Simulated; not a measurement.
# LiNbO2 with different potentials

System: LiNbO2 (parent space group No. 194, strained and rattled), 8 atoms in the cell.

```xyz
8
Lattice="2.9197 0.0319 -0.0395 -1.4322 2.5145 0.0007 -0.1415 -0.0790 10.3695" Properties=species:S:1:pos:R:3 pbc="T T T"
Li   -0.4580    1.2215    2.4558
Li   -0.4907    1.2106    7.7375
Nb    0.8674    0.2833   10.2173
Nb    0.9476    1.9653    5.0967
O     0.9664    0.3472    3.8097
O     0.8783    1.9393    8.9419
O     0.9218    0.2878    6.3762
O     0.9968    2.1050    1.1556
```

All runs use PBE; k-mesh 5×5×1 Γ-centred; Fermi–Dirac smearing of 0.15 eV; no spin polarisation. The program's pressures include its basis correction.

```tsv
run	pressure (GPa)	Fz on O7 (eV/Å)
Norm-conserving, 1240 eV	6.22	1.305
built-in PAW soft set 1, 420 eV	6.32	1.317
built-in PAW hard set, 700 eV	6.33	1.316
The program hand-made PAW, 930 eV	6.33	1.316
```

Q: What does the all-electron calculation give for these quantities?

A: all-electron LAPW: pressure 6.33 GPa, Fz on O7 1.317 eV/Å. All forces:

```csv
atom,Fx (eV/Å),Fy (eV/Å),Fz (eV/Å)
Li1,-0.005,-0.009,0.303
Li2,-0.133,-0.137,-0.528
Nb3,-0.354,0.204,1.188
Nb4,0.232,0.690,-0.548
O5,-0.469,-0.690,-0.911
O6,0.058,0.321,-1.061
O7,0.200,0.069,1.317
O8,0.472,-0.448,0.239
```

The k-mesh is coarse, so these values belong to this mesh and can lie far from the converged ones.
